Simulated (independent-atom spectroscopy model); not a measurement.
**Microprobe k-ratios of Ba₂Cu₃Br₂O₄**

Material: Ba₂Cu₃Br₂O₄, density 5.122 g/cm³ (from a cell in the Crystallography Open Database). Simulated microprobe data: single-scattering Monte Carlo (8000 tracks, Dirac elastic cross sections, Joy-Luo stopping), k-ratios against notional pure-element standards, absorption on the way out, no fluorescence or Coster-Kronig feeding. H to Be give no line. Absorption of lines under 1 keV comes from tables that are poor there, so their k-ratios are uncertain by tens of per cent; lines near an edge of the matrix are ill-defined too.

Input settings:

```yaml
task: "epma"
elements: ["Ba", "Cu", "Br", "O"]
counts: [2, 3, 2, 4]
density: 5.122   # g/cm^3
beam_energy: 20.0   # keV
take_off_angle: 40   # deg
```

Beam 20 keV at normal incidence, take-off angle 40°.

| line | mass share (%) | k-ratio | k / mass fraction | escaping fraction | mean depth (nm) |
| --- | --- | --- | --- | --- | --- |
| Ba Lα | 39.9 | 0.359 | 0.90 | 0.89 | 500 |
| Cu Kα | 27.7 | 0.279 | 1.01 | 0.95 | 420 |
| Br Lα | 23.2 | 0.109 | 0.47 | 0.31 | 570 |
| O Kα | 9.3 | 0.0426 | 0.46 | 0.19 | 610 |

Run: 1.1 s of CPU time on 1 thread of Intel(R) Xeon(R) Processor @ 2.60GHz (shared host), peak memory 0.87 GiB. The time includes the standards where they had not yet been cached.
